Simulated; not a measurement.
Input file for the program:

Input:
```yaml
crystal:
  lattice:
    - [-2.1864938951, 3.0716020366, 6.5604668235]
    - [2.1864938951, -3.0716020366, 6.5604668235]
    - [2.1864938951, 3.0716020366, -6.5604668235]
  atoms:
    - { symbol: In, position: [0.0, 0.0, 0.0] }
    - { symbol: In, position: [0.6585325885, 0.6585325885, 0.0] }
    - { symbol: In, position: [0.3414674115, 0.3414674115, 0.0] }
    - { symbol: Sb, position: [0.5, 0.0, 0.5] }
    - { symbol: Te, position: [0.1718345143, 0.6718345143, 0.5] }
    - { symbol: Te, position: [0.8281654857, 0.3281654857, 0.5] }
kpoints:
  mp_grid: { grid: [12, 12, 12] }
hamiltonian:
  xc: r2scan
  pseudopotentials: { kind: paw }
scf:
  occupations: { method: gaussian, width: 0.05 }
relax:
  f_tol: 0.002
  max_steps: 60
  cell: { stress_tol: 0.008 }
output: { eigenvalues: true }
```

Output (shortened):

```
basis.fft_grid_basis auto: the FFT boxes are laid along the combinations [[1, 0, 1], [0, 1, 1], [0, 0, 1]] of the cell's own vectors, 6.143, 4.373 and 7.567 Å …
Pseudopotential: In, paw, valence charge 13
Pseudopotential: Sb, paw, valence charge 15
Pseudopotential: Te, paw, valence charge 16
Functional definition: r2SCAN
Crystal: 6 atoms, lattice volume = 176.241 Å³
Basis set: ecut = 500 eV, 4455 PW (Γ), FFT grids on a1+a3, a2+a3, a3, exchange–correlation on 180×128×240 points (64 copies of the dense FFT grid, shifted against one another)
Bands: 52, of which v1, the nominal top of the filled ones, is band 43 counted from 1 (42 counted from 0)
Symmetry: 8 space group operations
Space group: Immm (ITA 71), of the structure as read, at distance tolerance 5.6e-5 Å
k-points: 280 of 1728
SCF 1 converged in 8 iterations: F = -37326.107374 eV  dr2 = 1.74e-8
relax step   1: F+E_penalty+E_count = -37326.10737399 eV  Δ(F+E_penalty+E_count) = +0.000e0 eV  max|allowed force component| = 8.163e-3 eV/Å  Δτ_max = 0.0000 Å  P = -0.006 GPa  Ω = 176.241 Å³  (8 SCF iters, dr2 threshold 1.00e-7 eV, accepted)
Crystal: 6 atoms, lattice volume = 176.200 Å³
SCF 2 converged in 5 iterations: F = -37326.107716 eV  dr2 = 4.65e-8
relax step   2: F+E_penalty+E_count = -37326.10771563 eV  Δ(F+E_penalty+E_count) = -3.416e-4 eV  max|allowed force component| = 1.079e-3 eV/Å  Δτ_max = 0.0026 Å  P = +0.003 GPa  Ω = 176.200 Å³  energy of the carried Pulay correction = +4.723e-6 eV  (5 SCF …
Crystal: 6 atoms, lattice volume = 176.224 Å³
SCF 3 converged in 5 iterations: F = -37326.107736 eV  dr2 = 9.68e-10
relax step   3: F+E_penalty+E_count = -37326.10773618 eV  Δ(F+E_penalty+E_count) = -2.056e-5 eV  max|allowed force component| = 2.891e-3 eV/Å  Δτ_max = 0.0005 Å  P = -0.003 GPa  Ω = 176.224 Å³  energy of the carried Pulay correction = +2.018e-6 eV  (5 SCF …
Crystal: 6 atoms, lattice volume = 176.202 Å³
SCF 4 converged in 7 iterations: F = -37326.107741 eV  dr2 = 5.31e-11
relax step   4: F+E_penalty+E_count = -37326.10774059 eV  Δ(F+E_penalty+E_count) = -4.404e-6 eV  max|allowed force component| = 1.041e-3 eV/Å  Δτ_max = 0.0010 Å  P = +0.002 GPa  Ω = 176.202 Å³  energy of the carried Pulay correction = +4.479e-6 eV  (7 SCF …
Crystal: 6 atoms, lattice volume = 176.202 Å³
SCF 5 converged in 6 iterations: F = -37326.107739 eV  dr2 = 4.23e-13
relax step   5: F+E_penalty+E_count = -37326.10773864 eV  Δ(F+E_penalty+E_count) = +1.946e-6 eV  max|allowed force component| = 1.043e-3 eV/Å  Δτ_max = 0.0000 Å  P = +0.002 GPa  Ω = 176.202 Å³  stress off target by 3.04e-3 GPa  SCF on the basis re-selected at …
SCF converged after 6 iterations
Stability not checked: this state was not tested for a lower state beside it, because too few of the mixer's solves of this state at the end of the SCF gave a …
Free energy (F): -37326.107739 eV
Harris-Foulkes:  -37326.107739 eV  (|F-HF|=0.00e0)
Internal energy: -37326.105362 eV  (E = F + TS)
E sigma→0 (E₀):  -37326.106550 eV
Entropy (-TS):   -0.002377 eV (-0.396 meV/atom)
Fermi energy:    9.506665 eV
--- Per-component energies (eV) ---
  E_band       = -824.605988
  E_kinetic    = 1291.970372
  E_local      = -7413.438279  (includes V_loc(G=0)·N_el)
  E_nonlocal   = 845.588849
  E_hartree    = 3639.286101
  E_xc         = -960.715344
  E_vxc        = -645.656073  (∫ρ·V_xc dr)
  E_paw        = -26525.528750  (= ΣΔE_a)
  E_vpaw       = -2223.995364  (= ΣTr[D̂ρ^β])
  E_aug_tail   = -0.000059  (compensation charges beyond the density's cutoff)
  E_vtau       = 42.352371  (kinetic-family band-sum trace: ∫τ·v_τ [+ j·A + Jᵃ·Aᵃ] dr)
  E_ewald      = -8207.240638
  E_core_change = 3.972385  (= ΣΔE_core)
  E_smearing   = -0.002377  (= −TS)
  E_closure    =  0.000000  (closes the sum)
  Σ components = -37326.107739   (vs F -37326.107739, Δ=0.00e0)
--- Forces (eV/Å), atoms counted from 1 ---
  atom   1  In     0.00000000     0.00000000     0.00000000
  atom   2  In     0.00000000     0.00000000    -0.00104336
  atom   3  In     0.00000000     0.00000000     0.00104336
  atom   4  Sb     0.00000000     0.00000000     0.00000000
  atom   5  Te     0.00000000     0.00000000     0.00089864
  atom   6  Te     0.00000000     0.00000000    -0.00089864
  max |Σ_I F_I| component: 1.08e-19 eV/Å
--- Stress (GPa, compression-positive) ---
        0.003040       0.000000       0.000000
        0.000000       0.000369       0.000000
        0.000000       0.000000       0.002243
  P = ⅓ Tr σ = 0.0019 GPa (0.019 kbar)
--- Band table (eV; the first three rows and the last of 280) ---
  k-point 0: bands = ["-28.2727", "-28.2725", "-28.2693", "-28.2688", "-28.2650", "-28.2646", "-28.2641", "-28.2634", "-28.2634", "-28.2633", "-19.9570", "-19.9562", "-19.9406", "-19.9401", "-19.9377", "-5.9525", "-5.9059", "-5.8460", "-5.8261", "-5.8097", …
  k-point 1: bands = ["-28.2727", "-28.2725", "-28.2693", "-28.2688", "-28.2650", "-28.2646", "-28.2640", "-28.2634", "-28.2634", "-28.2633", "-19.9570", "-19.9561", "-19.9406", "-19.9398", "-19.9378", "-5.9498", "-5.9073", "-5.8480", "-5.8288", "-5.8092", …
  k-point 2: bands = ["-28.2725", "-28.2724", "-28.2693", "-28.2690", "-28.2650", "-28.2647", "-28.2640", "-28.2635", "-28.2632", "-28.2631", "-19.9572", "-19.9557", "-19.9406", "-19.9392", "-19.9380", "-5.9423", "-5.9114", "-5.8530", "-5.8359", "-5.8103", …
  k-point 279: bands = ["-28.2729", "-28.2724", "-28.2693", "-28.2688", "-28.2651", "-28.2646", "-28.2640", "-28.2637", "-28.2633", "-28.2631", "-19.9570", "-19.9562", "-19.9406", "-19.9401", "-19.9377", "-5.9962", "-5.8664", "-5.8541", "-5.8255", "-5.8178", …
--- Relaxed structure (4 steps of the walk, 4 accepted, 1 SCFs on fresh bases) ---
  F+E_penalty+E_count = -37326.10773864 eV   max|allowed force component| = 1.043e-3 eV/Å   (the final SCF, on the basis selected at the relaxed cell)
  cell:  # Å, volume = 176.2018 Å³
    - [-2.1827236760142386, 3.0788367970272716, 6.554884057572128]
    - [2.1827236760142386, -3.0788367970272716, 6.554884057572128]
    - [2.1827236760142386, 3.0788367970272716, -6.554884057572128]
  atoms:
    - { symbol: In, position: [0.0, 0.0, 0.0] }
    - { symbol: In, position: [0.6587705941537487, 0.6587705941537487, 0.0] }
    - { symbol: In, position: [0.3412294058462513, 0.3412294058462513, 0.0] }
    - { symbol: Sb, position: [0.5, 0.0, 0.5] }
    - { symbol: Te, position: [0.17189325191801164, 0.6718932519180116, 0.5] }
    - { symbol: Te, position: [0.8281067480819885, 0.3281067480819884, 0.49999999999999994] }
```

Cost: roughly 19 core-minutes on shared cores.

The first step of the workflow began from a Materials Project structure, measured or hypothetical; the Crystallography Open Database copy checked does not list it. Its standing as an ambient phase is unchecked. Symmetry was held in the r²SCAN relaxation; its stability against distortions is not shown here. Scalar-relativistic: spin–orbit coupling is off unless named, which matters more the heavier the elements.

Potentials: the later of the program's two PAW sets.

The program is a plane-wave DFT code.
